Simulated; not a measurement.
Mo₂CH₂O₂:
```
CELL_PARAMETERS angstrom
      2.95545     0.00000     0.00000
     -1.47772     2.55949     0.00000
      0.00000     0.00000    41.00000
ATOMIC_POSITIONS crystal
  H  0.00000 0.00000 0.41117
  O  0.00000 0.00000 0.43483
  Mo 0.66667 0.33333 0.46951
  C  0.00000 0.00000 0.50000
  Mo 0.33333 0.66667 0.53049
  O  0.00000 0.00000 0.56517
  H  0.00000 0.00000 0.58883
```
The layer is periodic in x and y and isolated along z.

Relaxed with r²SCAN+D4.

Task: All from the unnamed program at the r²SCAN+D4 level (PAW), unless another level is named. Give the electronic character.

Result: metallic.

Task: Give the work function.

Result: 1.97 eV.

Task: Predict the gap with spin–orbit coupling.

Result: none.

Space group P-3m1 (M2XT2 MXene (hcp sites)-type). The layer was typed in or built on a layer type; whether it exists free-standing was not checked. The r²SCAN+D4 relaxation kept the symmetry of its start; whether a distortion lowers the energy is not shown. The run is not spin-polarised. No Hubbard U is applied. Scalar-relativistic: spin–orbit coupling is off unless named, which matters more the heavier the elements.

Potentials: the later of the program's two PAW sets.
